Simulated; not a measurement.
Input file for the program:

Input:
```yaml
crystal:
  lattice:
    - [3.4600000446, 0.0, 0.0]
    - [-1.7300000223, 2.9964479357, 0.0]
    - [0.0, 0.0, 5.53254]
  atoms:
    - { symbol: Tl, position: [0.3333333333, 0.6666666667, 0.75] }
    - { symbol: Tl, position: [0.6666666667, 0.3333333333, 0.25] }
kpoints:
  mp_grid: { grid: [11, 11, 6] }
basis: { xc_grid: 2 }
hamiltonian:
  xc: pbe
  dispersion: d3bj
  pseudopotentials: { kind: paw }
scf:
  occupations: { method: gaussian, width: 0.1 }
relax:
  f_tol: 0.02
  max_steps: 150
  cell: {}
output: { eigenvalues: true }
```

Output (shortened):

```
Pseudopotential: Tl, paw, valence charge 13
Functional definition: PBE
Crystal: 2 atoms, lattice volume = 57.360 Å³
Basis set: ecut = 420 eV, 1105 PW (Γ), exchange–correlation on 48×48×80 points (8 copies of the dense FFT grid, shifted against one another)
Bands: 17, of which v1, the nominal top of the filled ones, is band 13 counted from 1 (12 counted from 0)
Symmetry: 24 space group operations
Space group: P63/mmc (ITA 194), of the structure as read, at distance tolerance 3.9e-5 Å
k-points: 64 of 726
SCF iter   1: F=—  HF=-22888.949722 eV  |F-HF|=—  |Δ(HF+E_count)|=         —  Δρ=6.29e-4  dr2=2.68e-4  ethr=1.77e-3  ⟨swp⟩=5.8  Hψ=5332  notcnv=0
preconditioner: auto → Kerker (q_TF=auto, 2.391 Å⁻¹)
SCF iter   2: F=—  HF=-22888.947989 eV  |F-HF|=—  |Δ(HF+E_count)|=   1.73e-3  Δρ=4.01e-4  dr2=1.14e-4  ethr=1.03e-6  ⟨swp⟩=2.1  Hψ=2249  notcnv=0
SCF iter   3: F=—  HF=-22888.948020 eV  |F-HF|=—  |Δ(HF+E_count)|=   3.14e-5  Δρ=1.43e-4  dr2=1.71e-5  ethr=4.38e-7  ⟨swp⟩=1.9  Hψ=1176  notcnv=0
SCF iter   4: F=—  HF=-22888.948018 eV  |F-HF|=—  |Δ(HF+E_count)|=   2.09e-6  Δρ=5.05e-5  dr2=8.04e-7  ethr=6.57e-8  ⟨swp⟩=2.9  Hψ=1908  notcnv=0
iter 5 did not close the SCF: its close was put off for the readings that it lacked (scf_convergence_deferred on its scf_iter line)
SCF iter   5: F=-22888.948019 eV  HF=-22888.948019 eV  |F-HF|=4.59e-8  |Δ(HF+E_count)|=   7.28e-7  Δρ=1.32e-5  dr2=7.69e-8  ethr=3.09e-9  ⟨swp⟩=2.0  Hψ=1907  notcnv=0
SCF iter   6: F=-22888.948019 eV  HF=-22888.948019 eV  |F-HF|=9.95e-9  |Δ(HF+E_count)|=   9.93e-9  Δρ=5.22e-6  dr2=1.30e-8  ethr=2.96e-10  ⟨swp⟩=2.9  Hψ=4341  notcnv=0
SCF 1 converged in 6 iterations: F = -22888.948019 eV  dr2 = 1.30e-8
relax step   1: F+E_penalty+E_count = -22888.94801898 eV  Δ(F+E_penalty+E_count) = +0.000e0 eV  max|allowed force component| = 2.544e-17 eV/Å  Δτ_max = 0.0000 Å  P = +1.058 GPa  Ω = 57.360 Å³  (6 SCF iters, dr2 threshold 1.00e-7 eV, accepted)
Crystal: 2 atoms, lattice volume = 58.848 Å³
Basis set: ecut = 420 eV, 1117 PW (Γ), exchange–correlation on 48×48×80 points (8 copies of the dense FFT grid, shifted against one another)
iter 1 solved again at ethr=6.82e-7 eV; its pass at ethr=3.10e-3 eV (dr2=1.77e-4 eV) is discarded
SCF iter   1: F=—  HF=-22888.953189 eV  |F-HF|=—  |Δ(HF+E_count)|=         —  Δρ=5.13e-4  dr2=2.27e-4  ethr=6.82e-7  ⟨swp⟩=3.0  Hψ=7335  notcnv=0
preconditioner: auto → Kerker (q_TF=auto, 2.381 Å⁻¹)
SCF iter   2: F=—  HF=-22888.953127 eV  |F-HF|=—  |Δ(HF+E_count)|=   6.12e-5  Δρ=2.97e-4  dr2=7.00e-5  ethr=6.82e-7  ⟨swp⟩=2.3  Hψ=1922  notcnv=0
SCF iter   3: F=—  HF=-22888.953107 eV  |F-HF|=—  |Δ(HF+E_count)|=   2.01e-5  Δρ=7.79e-5  dr2=3.50e-6  ethr=2.69e-7  ⟨swp⟩=3.0  Hψ=1941  notcnv=0
SCF iter   4: F=-22888.953107 eV  HF=-22888.953107 eV  |F-HF|=7.40e-8  |Δ(HF+E_count)|=   8.80e-8  Δρ=1.22e-5  dr2=5.90e-8  ethr=7.69e-10  ⟨swp⟩=3.0  Hψ=4239  notcnv=0
SCF 2 converged in 4 iterations: F = -22888.953107 eV  dr2 = 5.90e-8
relax step   2: F+E_penalty+E_count = -22888.95310740 eV  Δ(F+E_penalty+E_count) = -5.088e-3 eV  max|allowed force component| = 5.060e-17 eV/Å  Δτ_max = 0.0000 Å  P = +0.145 GPa  Ω = 58.848 Å³  energy of the carried Pulay correction = -4.222e-4 eV  (4 SCF …
Crystal: 2 atoms, lattice volume = 59.098 Å³
iter 1 solved again at ethr=2.47e-8 eV; its pass at ethr=3.10e-3 eV (dr2=6.42e-6 eV) is discarded
SCF iter   1: F=—  HF=-22888.953186 eV  |F-HF|=—  |Δ(HF+E_count)|=         —  Δρ=8.77e-5  dr2=7.02e-6  ethr=2.47e-8  ⟨swp⟩=3.2  Hψ=7158  notcnv=0
preconditioner: auto → Kerker (q_TF=auto, 2.379 Å⁻¹)
SCF iter   2: F=—  HF=-22888.953183 eV  |F-HF|=—  |Δ(HF+E_count)|=   2.90e-6  Δρ=5.43e-5  dr2=2.45e-6  ethr=2.47e-8  ⟨swp⟩=2.0  Hψ=1856  notcnv=0
SCF iter   3: F=—  HF=-22888.953183 eV  |F-HF|=—  |Δ(HF+E_count)|=   5.08e-7  Δρ=1.44e-5  dr2=1.38e-7  ethr=9.41e-9  ⟨swp⟩=2.8  Hψ=1944  notcnv=0
SCF iter   4: F=-22888.953183 eV  HF=-22888.953183 eV  |F-HF|=2.34e-9  |Δ(HF+E_count)|=   1.29e-8  Δρ=2.31e-6  dr2=2.95e-9  ethr=2.76e-10  ⟨swp⟩=4.1  Hψ=3722  notcnv=0
SCF 3 converged in 4 iterations: F = -22888.953183 eV  dr2 = 2.95e-9
relax step   3: F+E_penalty+E_count = -22888.95318285 eV  Δ(F+E_penalty+E_count) = -7.545e-5 eV  max|allowed force component| = 3.939e-17 eV/Å  Δτ_max = 0.0000 Å  P = +0.014 GPa  Ω = 59.098 Å³  energy of the carried Pulay correction = -4.913e-4 eV  (4 SCF …
Crystal: 2 atoms, lattice volume = 59.098 Å³
iter 1 solved again at ethr=3.51e-8 eV; its pass at ethr=3.10e-3 eV (dr2=9.13e-6 eV) is discarded
SCF iter   1: F=—  HF=-22888.953667 eV  |F-HF|=—  |Δ(HF+E_count)|=         —  Δρ=5.27e-5  dr2=3.18e-7  ethr=3.51e-8  ⟨swp⟩=3.0  Hψ=8521  notcnv=0
preconditioner: auto → Kerker (q_TF=auto, 2.379 Å⁻¹)
SCF iter   2: F=—  HF=-22888.953669 eV  |F-HF|=—  |Δ(HF+E_count)|=   1.36e-6  Δρ=2.68e-5  dr2=6.44e-8  ethr=1.22e-9  ⟨swp⟩=2.2  Hψ=1761  notcnv=0
SCF iter   3: F=—  HF=-22888.953669 eV  |F-HF|=—  |Δ(HF+E_count)|=   3.20e-7  Δρ=4.80e-6  dr2=3.80e-9  ethr=2.48e-10  ⟨swp⟩=2.0  Hψ=1920  notcnv=0
SCF iter   4: F=—  HF=-22888.953669 eV  |F-HF|=—  |Δ(HF+E_count)|=   8.04e-9  Δρ=3.24e-7  dr2=1.05e-10  ethr=1.46e-11  ⟨swp⟩=3.0  Hψ=1929  notcnv=0
SCF iter   5: F=-22888.953669 eV  HF=-22888.953669 eV  |F-HF|=3.64e-12  |Δ(HF+E_count)|=  1.09e-11  Δρ=1.44e-7  dr2=1.44e-11  ethr=1.00e-12  ⟨swp⟩=5.0  Hψ=4703  notcnv=0
SCF 4 converged in 5 iterations: F = -22888.953669 eV  dr2 = 1.44e-11
relax step   4: F+E_penalty+E_count = -22888.95366885 eV  Δ(F+E_penalty+E_count) = -4.860e-4 eV  max|allowed force component| = 3.708e-17 eV/Å  Δτ_max = 0.0000 Å  P = +0.012 GPa  Ω = 59.098 Å³  stress off target by 4.09e-2 GPa  SCF on the basis re-selected at …
basis re-selected at this cell: Δ(F+E_penalty+E_count) = -4.860e-4 eV, ΔP = -0.002 GPa vs the last step
the relaxation is at rest under the 24 symmetry operations that the run kept from its start: a minimum is not shown …
SCF converged after 5 iterations
Stability not checked: this state was not tested for a lower state beside it, because too few of the mixer's solves of this state at the end of the SCF gave a …
Free energy (F): -22888.953669 eV
Harris-Foulkes:  -22888.953669 eV  (|F-HF|=3.64e-12)
Internal energy: -22888.947110 eV  (E = F + TS)
E sigma→0 (E₀):  -22888.950389 eV
Entropy (-TS):   -0.006559 eV (-3.279 meV/atom)
Fermi energy:    9.926154 eV
--- Per-component energies (eV) ---
  E_band       = 4.995976
  E_kinetic    = 667.171233
  E_local      = -1786.679422  (includes V_loc(G=0)·N_el)
  E_nonlocal   = 634.262731
  E_hartree    = 659.887821
  E_xc         = -461.600606
  E_vxc        = -284.448669  (∫ρ·V_xc dr)
  E_paw        = -20328.050761  (= ΣΔE_a)
  E_vpaw       = -545.085610  (= ΣTr[D̂ρ^β])
  E_aug_tail   = 0.000068  (compensation charges beyond the density's cutoff)
  E_ewald      = -2273.275388
  E_disp       = -0.662786  (pairwise vdW)
  E_smearing   = -0.006559  (= −TS)
  E_closure    = 0.000000  (closes the sum)
  Σ components = -22888.953669   (vs F -22888.953669, Δ=0.00e0)
  [band-id]    e_kinetic+e_local+e_nonlocal+2·e_hartree+e_vxc+e_vpaw+e_augmentation_tail = 4.995973   (vs E_band 4.995976, Δ=-2.30e-6)
--- Forces (eV/Å), atoms counted from 1 ---
  atom   1  Tl     0.00000000     0.00000000     0.00000000
  atom   2  Tl     0.00000000     0.00000000     0.00000000
  max |Σ_I F_I| component: 1.39e-17 eV/Å
--- Stress (GPa, compression-positive) ---
        0.038923       0.000000       0.000000
        0.000000       0.038923       0.000000
        0.000000       0.000000      -0.040905
  P = ⅓ Tr σ = 0.0123 GPa (0.123 kbar)
--- Band table (eV; the first three rows and the last of 64) ---
  k-point 0: bands = ["-1.7931", "-1.5955", "-1.5772", "-1.5772", "-1.5289", "-1.5289", "-1.4678", "-1.4678", "-1.1586", "-1.1586", "0.1337", "4.8205", "7.2414", "17.7325", "17.7325", "19.7357", "19.7357"]
  k-point 1: bands = ["-1.7758", "-1.6004", "-1.5990", "-1.5990", "-1.5431", "-1.5431", "-1.4219", "-1.4219", "-1.1682", "-1.1682", "0.2819", "3.9047", "8.4522", "17.8507", "17.8507", "18.7678", "19.5971"]
  k-point 2: bands = ["-1.7299", "-1.6241", "-1.6163", "-1.6163", "-1.5759", "-1.5759", "-1.3391", "-1.3391", "-1.2006", "-1.2006", "0.7391", "2.6003", "10.6382", "15.9453", "18.1874", "18.1874", "19.2069"]
  k-point 63: bands = ["-1.7346", "-1.7346", "-1.5345", "-1.5345", "-1.4507", "-1.4507", "-1.3363", "-1.3363", "-1.1441", "-1.1441", "5.7405", "5.7405", "8.8878", "8.8878", "10.6376", "10.6376", "17.2870"]
--- Relaxed structure (3 steps of the walk, 3 accepted, 1 SCFs on fresh bases) ---
  F+E_penalty+E_count = -22888.95366885 eV   max|allowed force component| = 3.708e-17 eV/Å   (the final SCF, on the basis selected at the relaxed cell)
  cell:  # Å, volume = 59.0984 Å³
    - [3.4930858682170993, 0.0, -1.3090888575045844e-18]
    - [-1.7465429341085497, 3.02510109947643, 6.545444287522896e-19]
    - [-2.093233056174292e-18, 0.0, 5.592760772042028]
  atoms:
    - { symbol: Tl, position: [0.33333333333333326, 0.6666666666666665, 0.7499999999999999] }
    - { symbol: Tl, position: [0.6666666666666665, 0.33333333333333326, 0.25] }
```

Cost: about 11 core-seconds (a rough figure) on shared cores.

Space group P6_3/mmc (hcp (Mg type)). The PBE+D3(BJ) relaxation kept the symmetry of its start. The pairwise dispersion correction was not fitted to metals. Spin–orbit coupling is left out wherever it is not named.

Potentials: the later of the program's two PAW sets.

The program is a plane-wave DFT code.
